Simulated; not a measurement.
SnS in space group Pnma (No. 62; Sn on 4c, S on 4c), r²SCAN+D4 in a plane-wave PAW code. The conduction-band minimum lies on the Y–Γ line, 32 % of the way from Y, with 2 equivalent valleys. Second derivatives d²E/dk² of the lowest band at one valley (eV·Å²), along Cartesian directions:

```csv
direction,d²E/dk²
[100],14.80
[010],36.54
[001],31.33
[110],25.66
[101],23.06
[011],33.86
```

**Question.** Find the principal effective masses, the density-of-states mass and the conductivity mass.

**Answer.** Off-diagonal terms follow from H_xy = H[110] − (H_xx + H_yy)/2, and m*/mₑ = 7.620 eV·Å² over each eigenvalue: 0.21, 0.24, 0.51. One valley's DOS mass (m₁m₂m₃)^(1/3) = 0.30, conductivity mass 3/(Σ 1/mᵢ) = 0.28 mₑ.

**Question.** What effective density of states Nc follows at 300 K for parabolic valleys?

**Answer.** Nc = 2.509e19 × 2 × (0.30)^(3/2) ≈ 8.2e18 cm⁻³.

The cell was relaxed with r²SCAN+D4 under the symmetry of its start; of distortions, only those at the zone centre were tested. Spin–orbit coupling is left out wherever it is not named.

Potentials: the later of the program's two PAW sets.

Edges and masses are those of Kohn–Sham bands, whose gap is no quasiparticle gap.
